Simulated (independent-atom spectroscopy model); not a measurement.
Simulated: refractive index n = 1 − δ + i β from Henke atomic scattering factors, independent atoms; the tables cover 30 eV to 30 keV.

The intended calculation: Ni₆Mo₂P₃, density 8.225 g/cm³, photon energy 676.8 eV.

Question: This was typed. What does the program do?

```yaml
formula: Ni3Mo2P6
density: 8.225   # g/cm3
photon_energy: 676.8   # eV
```

Answer: It runs and returns δ = 2.661e-03, β = 8.438e-04. The atom counts were typed in reverse order, Ni₃Mo₂P₆ for Ni₆Mo₂P₃. The sound input gives δ = 2.400e-03 and β = 7.395e-04.
